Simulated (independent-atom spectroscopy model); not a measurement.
Calculated thin-foil intensities (RBEB ionisation, xraylib yields and rates) for an ideal detector. Only a fixed set of main lines is modelled (Kα, Kβ; from Sc Lℓ, Lη, Lα, Lβ1-4,6,15, Lγ1-3; from Gd Mα and Mβ, which are rough), and Siegbahn partners within 80 eV are merged at their weighted mean. Lines under 0.5 % are left out. Conditions: 200 keV beam, spectrum up to 10 keV.

Question: Which composition gives this spectrum?

```tsv
energy (keV)	relative intensity
1.120	4.4
1.155	1.7
1.282	94.1
1.317	39.8
1.384	5.6
2.503	3.7
2.660	1.1
2.838	100.0
2.990	37.1
3.062	8.6
3.087	0.69
3.172	8.1
3.329	3.1
3.553	1.5
4.633	3.6
5.146	1.1
5.228	91.3
5.722	40.0
5.723	6.0
5.829	9.0
5.893	0.84
6.090	15.0
6.604	6.8
6.894	3.6
```

In this model the signal per atom, relative to the largest, is 0.941 for the peak at 1.282, 1.00 for the peak at 2.838, 0.913 for the peak at 5.228.

A. Nd₂As₃Pd
B. NdAs₂Pd₂
C. NdAsPd
D. Nd₂As₂Pd

Answer: C. Assignments: 1.120 As Lℓ, 1.155 As Lη, 1.282 As Lα1,2, 1.317 As Lβ1, 1.384 As Lβ3,4, 2.503 Pd Lℓ, 2.660 Pd Lη, 2.838 Pd Lα1,2, 2.990 Pd Lβ1, 3.062 Pd Lβ3,4, 3.087 Pd Lβ6, 3.172 Pd Lβ2,15, 3.329 Pd Lγ1, 3.553 Pd Lγ2,3, 4.633 Nd Lℓ, 5.146 Nd Lη, 5.228 Nd Lα1,2, 5.722 Nd Lβ1, 5.723 Nd Lβ4, 5.829 Nd Lβ3, 5.893 Nd Lβ6, 6.090 Nd Lβ2,15, 6.604 Nd Lγ1, 6.894 Nd Lγ2,3. Intensity over signal per atom gives As 94.1/0.941 ≈ 100, Pd 100.0/1.00 ≈ 100, Nd 91.3/0.913 ≈ 100, in the ratio 1 : 1 : 1.
